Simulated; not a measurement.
NbP₄Si₂:
```xyz
7
Lattice="3.5338 0.0000 0.0000 -1.7669 3.0604 0.0000 0.0000 0.0000 45.0000" Properties=species:S:1:pos:R:3 pbc="T T F"
P      0.0000     2.0402    17.7838
Si     1.7669     1.0201    18.7778
P      1.7669     1.0201    21.0119
Nb     0.0000     0.0000    22.5000
P      1.7669     1.0201    23.9881
Si     1.7669     1.0201    26.2222
P      0.0000     2.0402    27.2162
```
The layer is periodic in x and y and isolated along z.

Relaxed with PBE. Special points in fractions of this cell's reciprocal vectors: Γ (0.000, 0.000, 0.000); M (0.500, 0.000, 0.000); K (0.333, 0.333, 0.000).

Question: List the band energies nearest the Fermi level at these points for PBE with spin–orbit coupling in a plane-wave PAW code.

Answer: In eV from the Fermi level; about four levels below and three above (degenerate sets whole), none deeper than 8.9 eV; points with the same levels are listed once.

```tsv
k	below	above
Γ	-0.59 -0.59 -0.53 -0.53	0.34 0.34 2.82 2.82 2.82 2.82
M	-0.36 -0.36 -0.27 -0.27	1.47 1.47 1.57 1.57
K	-1.56 -1.56 -1.40 -1.39	0.83 0.94 1.75 1.75
```

Space group P-6m2 (MA2Z4 (prismatic core, outer Z over the empty site)-type). The layer was typed in or built on a layer type; whether it exists free-standing was not checked. The PBE relaxation kept the symmetry of its start; whether a distortion lowers the energy is not shown. The workflow began spin-polarised and lost its moments. The cell computed holds one magnetic atom, so no antiferromagnetic order was within reach.

Potentials: the later of the program's two PAW sets.
